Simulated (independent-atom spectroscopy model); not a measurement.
## CsK₂PdF₅: electron backscattering and penetration

Material: CsK₂PdF₅, density 4.142 g/cm³ (from a DFT-relaxed cell). Monte Carlo simulation with 6000 electron tracks, free-atom Dirac elastic cross sections and the Joy-Luo stopping power; no straggling, secondaries or channelling.

Beam tilt 0° from the normal.

```csv
beam (keV),backscatter coefficient,mean exit energy / beam energy,depth holding 99 % of tracks (nm),median deposition depth (nm),radius holding 90 % of exits (nm)
3,0.29,0.68,110,35,55
7,0.29,0.69,400,130,210
30,0.32,0.69,4400,1400,2400
```

Run: 1.4 s of CPU time on 1 thread of Intel(R) Xeon(R) Processor @ 2.60GHz (shared host), peak memory 0.87 GiB.
